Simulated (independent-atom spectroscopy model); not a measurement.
Calculated by the mixture rule from the Elam, Ravel and Sieber tables (narrow beam). Densities come from database cells, mostly DFT-relaxed, and some compounds are hypothetical. Photon energy 5 keV.

Problem. Which material comes closest to a target of 250 for μ/ρ (cm²/g)?
A. LiMnPO₄ (3.322 g/cm³)
B. Fe₃Ge (8.164 g/cm³)
C. Ca₂BClO₃ (2.698 g/cm³)
D. TbSiPd₂ (9.435 g/cm³)
E. SiBi₂O₅ (7.883 g/cm³)
F. LuFe₆Ge₆ (8.576 g/cm³)

Solution. F. The values are LiMnPO₄ 118.6; Fe₃Ge 172.3; LuFe₆Ge₆ 254.8; Ca₂BClO₃ 370.0; TbSiPd₂ 537.8; SiBi₂O₅ 622.5.
